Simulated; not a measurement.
CdSiP$_{2}$:
```cif
data_Cd4P8Si4
_chemical_formula_sum 'Cd4 Si4 P8'
_space_group_name_H-M_alt 'I-42d'
_space_group_IT_number 122
_space_group_name_Hall 'I -4 2bw'
_cell_length_a 5.69336
_cell_length_b 5.69336
_cell_length_c 10.48665
_cell_angle_alpha 90.000
_cell_angle_beta 90.000
_cell_angle_gamma 90.000
loop_
_atom_site_label
_atom_site_type_symbol
_atom_site_symmetry_multiplicity
_atom_site_Wyckoff_symbol
_atom_site_fract_x
_atom_site_fract_y
_atom_site_fract_z
_atom_site_occupancy
Cd1 Cd 4 a 0.00000 0.00000 0.00000 1
Si1 Si 4 b 0.00000 0.00000 0.50000 1
P1 P 8 d 0.25000 0.20344 0.37500 1
```
(The calculation used a cell of 8 atoms; values per cell refer to that cell.)

Relaxed at zero pressure with the unnamed program at the HSE06 level (PAW).

Task: The volume is lowered by 9 % and shape and atoms relax at that volume. What pressure results, and how do the axes share the change?

Result: 9.6 GPa; a -2.8 %, b -2.8 %, c -3.8 %; the energy rises by 53 meV/atom.

Task: The gap sampled on the k-mesh is 2.02 eV before. And after?

Result: 1.74 eV.

Task: Give the new structure.

Result: 
Space group I-42d (No. 122); a = 5.5362 Å, b = 5.5362 Å, c = 10.0925 Å, α = 90.00°, β = 90.00°, γ = 90.00°

```json
[
 {"atom": "Cd", "site": "4a", "symmetry": "-4..", "x": "0.0000", "y": "0.0000", "z": "0.0000"},
 {"atom": "Si", "site": "4b", "symmetry": "-4..", "x": "0.0000", "y": "0.0000", "z": "0.5000"},
 {"atom": "P", "site": "8d", "symmetry": ".2.", "x": "0.2500", "y": "0.2058", "z": "0.3750"}
]
```

The phase is kept; no other phase was compared at this pressure.

The cell was relaxed with HSE06 under the symmetry of its start. Scalar-relativistic: spin–orbit coupling is off unless named, which matters more the heavier the elements.

Potentials: the later of the program's two PAW sets.
